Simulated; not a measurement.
## ZrGa2S2: balancing the decomposition

Theory: DFT PBE, scalar-relativistic, plane waves, PAW. Settings: cutoff 420 eV, Γ-centred meshes spaced at most about 0.3 Å⁻¹, and about 0.25 Å⁻¹ or finer for metals (2π included), Gaussian smearing. No spin polarisation.

The zero of energy is the elements' standard structures at the same level; no fitted shifts are applied.

All energies are static (0 K, no zero-point motion). No dispersion correction is applied, so the spacing and binding between layers, chains or molecules are poorly described (ZrS2 P-3m1). The reference form of S is held partly by dispersion forces, which this level lacks.

A trial structure of ZrGa2S2 (reached from: Sr2ZnAs2 type (P-6m2); relaxed: space group P-6m2 (No. 187), a = 4.680 Å, c = 5.280 Å) has a formation energy of -0.475 eV/atom. At its composition the lowest mixture among the elements and 19 reference phases computed alike (others may be missing) consists of these:

```tsv
phase	source	ΔE_f (eV/atom)
Ga (solid)	element	-0.001
ZrS2 (P-3m1)	COD	-1.566
```

The lowest database cell of Ga (-0.001) lies slightly below the reference, hence the non-zero entry.

Problem. Write the balanced decomposition and find its energy per atom, per formula unit and per mole of formula units.

Solution. Balancing Zr, Ga and S gives ZrGa2S2 → 2 Ga + ZrS2. The left side holds 5 atoms, and the products take 2/5 (Ga) and 3/5 (ZrS2) of them. The mixture therefore lies at 2/5 × (-0.001) + 3/5 × (-1.566) = -0.940 eV/atom. The reaction energy is -0.940 − (-0.475) = -0.465 eV/atom. Times 5 atoms that is -2.325 eV per ZrGa2S2, and times 96.485 it is -224 kJ per mole of ZrGa2S2. Decomposition is downhill, so the trial structure is unstable against this mixture.
